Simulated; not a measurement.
Ca2Mn3O8:
```cif
data_Ca2Mn3O8
_chemical_formula_sum 'Ca2 Mn3 O8'
_space_group_name_H-M_alt 'P 1'
_space_group_IT_number 1
_cell_length_a 6.23127
_cell_length_b 6.23127
_cell_length_c 4.93276
_cell_angle_alpha 72.731
_cell_angle_beta 107.269
_cell_angle_gamma 124.298
loop_
_space_group_symop_operation_xyz
  'x, y, z'
loop_
_atom_site_label
_atom_site_type_symbol
_atom_site_fract_x
_atom_site_fract_y
_atom_site_fract_z
_atom_site_occupancy
Ca1 Ca 0.27526 0.72474 0.33375 1
Ca2 Ca 0.72474 0.27526 0.66625 1
Mn1 Mn 0.00000 0.00000 0.50000 1
Mn2 Mn 0.25925 0.25925 0.00000 1
Mn3 Mn 0.74075 0.74075 0.00000 1
O1 O 0.60246 0.39754 0.95771 1
O2 O 0.39754 0.60246 0.04229 1
O3 O 0.09640 0.90360 0.90196 1
O4 O 0.90360 0.09640 0.09804 1
O5 O 0.67740 0.87747 0.60881 1
O6 O 0.32260 0.12253 0.39119 1
O7 O 0.87747 0.67740 0.39119 1
O8 O 0.12253 0.32260 0.60881 1
```
The run started spin-polarised and ended ferromagnetic.

Relaxed with r²SCAN.

Task: Tabulate the valence density and the electron localisation function along the shortest Mn–O contact (1.85 Å), DFT-r²SCAN with PAW potentials.

Result: 

```tsv
distance from Mn (Å)	density (e/Å³)	ELF
0.19	23.07	0.88
0.28	17.91	0.84
0.37	12.54	0.77
0.46	7.94	0.66
0.56	4.62	0.51
0.65	2.57	0.35
0.74	1.49	0.23
0.83	1.02	0.20
0.93	0.91	0.29
1.02	1.01	0.51
1.11	1.27	0.72
1.21	1.75	0.80
1.30	2.52	0.80
1.39	3.56	0.76
1.48	4.74	0.67
1.58	5.85	0.53
1.67	6.75	0.37
```

The density is the valence pseudo-density with augmentation charge, so density and ELF within about 1 Å of a nucleus are not all-electron values.

Space group C2/m. The workflow started from a Materials Project entry (that database holds measured and hypothetical structures alike); the Crystallography Open Database files this formula in space group No. 12, but the cells were not matched. Its standing as an ambient phase is unchecked. The r²SCAN relaxation kept the symmetry of its start; whether a distortion lowers the energy is not shown. The final state is ferromagnetic, the only order run, not a proven ground state. Other orbital occupations within this spin state were not tried. No Hubbard U is applied.

Potentials: the later of the program's two PAW sets.
